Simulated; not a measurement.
GeO2 (rutile), relaxed with PBEsol (plane waves, PAW): a = b = 4.4283 Å, c = 2.8844 Å, α = β = γ = 90.00°.

```
Quantity                              Result
------------------------------------  ------
gap (eV)                                1.56
ΔH_f (eV/atom)                         -1.70
B₀ by P(V) fit (GPa)                     217
K_Hill (GPa)                             229
G_Hill (GPa)                             132
ε∞                                      4.47
ε0                                      14.1
highest Γ mode, no LO–TO term (cm⁻¹)     817
electron conductivity mass (mₑ)         0.23
Θ_D (K)                                  726
```

Task: The same phase is relaxed and computed with r²SCAN in the same code. What are the cell and these values now?

Result: a = 4.4125 Å, b = 4.4125 Å, c = 2.8707 Å, α = 90.00°, β = 90.00°, γ = 90.00°.

* **gap (eV)**: 2.49
* **ΔH_f (eV/atom)**: -1.78
* **B₀ by P(V) fit (GPa)**: 239
* **K_Hill (GPa)**: 252
* **G_Hill (GPa)**: 148
* **ε∞**: 4.02
* **ε0**: 13.0
* **highest Γ mode, no LO–TO term (cm⁻¹)**: 855
* **electron conductivity mass (mₑ)**: 0.26
* **Θ_D (K)**: 766

All cells were relaxed under the symmetry of their starts (and spin orders); stability against distortions was not tested throughout. Spin–orbit coupling is left out wherever it is not named.

Potentials: the earlier of the program's two PAW sets. The files were generated under PBE; for other functionals the program regenerates the frozen cores, and for LDA and PBEsol the local potential too.

The program is a plane-wave DFT code.

Formation energies count from the lowest solids of the elements computed at the same level, not from gases.
